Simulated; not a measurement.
CaCd$_{2}$As$_{2}$ in space group P-3m1 (No. 164; Ca on 1a, Cd on 2d, As on 2d) at seven volumes, r²SCAN in a plane-wave PAW code, shape and atoms relaxed at each. One row is withheld.

| V (Å³/atom) | P (GPa) | gap on the k-mesh (eV) |
|---|---|---|
| 22.038 | 6.39 | 1.06 |
| 22.765 | 3.90 | 0.96 |
| 23.491 | 1.80 | 0.86 |
| 24.218 | 0.00 | 0.77 |
| 24.944 | -1.54 | 0.67 |
| 25.671 | -2.83 | 0.58 |
| 26.397 | ? | ? |

Task: Fit the shown pressures and predict the withheld one.

Result: P = (3/2)B₀(x^(7/2) − x^(5/2))[1 + (3/4)(B′ − 4)(x − 1)] with x = (V₀/V)^(2/3). Least squares on the six rows gives V₀ = 24.217 Å³/atom, B₀ = 55.2 GPa, B′ = 4.35. At V = 26.397, x = 0.9442 and P = -3.95 GPa. The run itself gave -3.94 GPa.

Task: Do the same for the gap.

Result: A parabola in y = ln(V/V₀) gives E_g = 0.77 + (-3.2)y + (-1)y² eV; at y = 0.0862 that is 0.49 eV. The run gave 0.50 eV.

The first step of the workflow began from a Materials Project structure, measured or hypothetical; the Crystallography Open Database files this formula in space group No. 164, but the cells were not matched. Whether it is the stable phase at ambient conditions was not checked. The r²SCAN relaxation kept the symmetry of its start; whether a distortion lowers the energy is not shown. Scalar-relativistic: spin–orbit coupling is off unless named, which matters more the heavier the elements.

Potentials: the later of the program's two PAW sets.
